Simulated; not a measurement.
Pb: how the result moves with the method

System: Pb in a typed cell, space group Fm-3m, 1 atom, 32.32 Å³ an atom.

```xyz
1
Lattice="0.0000 2.5283 2.5283 2.5283 0.0000 2.5283 2.5283 2.5283 0.0000" Properties=species:S:1:pos:R:3 pbc="T T T"
Pb    0.0000    0.0000    0.0000
```

Method: PBE, scalar-relativistic, point nuclei, basis target 0.25 meV an atom; all-electron full-potential LAPW. Sampling: 16×16×16 Γ-centred k-points, Fermi–Dirac smearing of 0.06 eV. No spin polarisation. Atoms are numbered as listed.

What stress does this run give?


All forces vanish by symmetry or stay under 0.004 eV/Å.

Stress tensor (GPa, compression positive), pressure -0.49 GPa:
```
-0.49  0.00  0.00
 0.00 -0.49  0.00
 0.00  0.00 -0.49
```

Switch to Dirac core shells (Pb 2p 3d 3p 4d 4f 4p) and a basis target of 0.025 meV, geometry and mesh held. What moves?

The pressure goes from -0.49 to -0.46 GPa (+0.025).

Switch to spin–orbit coupling (the cores then go by Dirac's equation) and a basis target of 0.025 meV, geometry and mesh held. What moves?

The pressure goes from -0.49 to -0.22 GPa (+0.27).

Wall times: PBE single point (2 runs), 16 to 25 s each on one thread; PBE single point with spin-orbit coupling, 1.9 min on 2 threads. The processor wasn't recorded. Each time covers all that its run computed. The hosts were shared, and the program was a development build.
